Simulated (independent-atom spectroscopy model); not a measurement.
## X-ray reflectivity of Au / GaN

Calculated: specular X-ray reflectivity by Parratt recursion with Névot-Croce roughness and Henke factors; no beam divergence or background; θ is the grazing angle of incidence, not 2θ. Photon energy 6930.3 eV; layers from the top.

```tsv
layer	density (g/cm³)	thickness (nm)	roughness of its top (nm)
Au	18.05	3.39	0.23
GaN	6.15	substrate	0.64
```

(θ (°), log₁₀ R): (0.100, -0.02), (0.150, -0.03), (0.200, -0.04), (0.250, -0.06), (0.300, -0.07), (0.350, -0.10), (0.400, -0.20), (0.450, -0.34), (0.500, -0.44), (0.550, -0.54), (0.600, -0.64), (0.650, -0.74), (0.700, -0.84), (0.750, -0.94), (0.800, -1.04), (0.850, -1.15), (0.900, -1.26), (0.950, -1.38), (1.000, -1.50), (1.050, -1.62), (1.100, -1.75), (1.150, -1.89), (1.200, -2.03), (1.250, -2.18), (1.300, -2.33), (1.350, -2.48), (1.400, -2.64), (1.450, -2.79), (1.500, -2.94), (1.550, -3.06), (1.600, -3.16), (1.650, -3.22), (1.700, -3.25), (1.750, -3.27), (1.800, -3.27), (1.850, -3.27), (1.900, -3.27), (1.950, -3.28), (2.000, -3.29), (2.050, -3.30), (2.100, -3.33), (2.150, -3.36), (2.200, -3.39), (2.250, -3.43), (2.300, -3.48), (2.350, -3.53), (2.400, -3.58), (2.450, -3.64), (2.500, -3.70), (2.550, -3.76)

The reflectivity stays below one half from 0.45° on. Away from its ends the grid shows no minima deeper than 0.02 in log₁₀ R, and log₁₀ R is -3.8 at 2.55°.
